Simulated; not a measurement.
# Equation of state of calcium, beta-Sn type

All numbers below come from DFT, LDA (PW92), plane waves (420 eV) with PAW, scalar-relativistic. (PAW data from PBE, frozen cores regenerated.)

The cell is scaled uniformly from the relaxed one, with fractional coordinates and shape fixed. Energies are extrapolated to zero smearing, pressures are those at the given smearing. Because the bonds are stretched with the cell, B₀ of this curve lies above the true bulk modulus of such a structure. Magnetic state: spin not included.

```tsv
V (Å³/atom)	E − E₀ (meV/atom)	P (GPa)
33.531	26.2	2.21
35.055	10.5	1.35
36.579	2.2	0.61
38.103	0.0	-0.01
39.627	3.3	-0.55
41.151	11.2	-1.01
42.675	23.1	-1.41
```

Question: Fit a third-order Birch-Murnaghan equation.

Answer: V₀ = 37.90 Å³/atom, B₀ = 14.4 GPa, B₀′ = 2.8.

Timing: 7 timed runs behind this (inputs of 2 atoms) took 6.2 to 10 s of wall time each (median 8.1 s), on 2 threads (processor not recorded). The program was a development build.
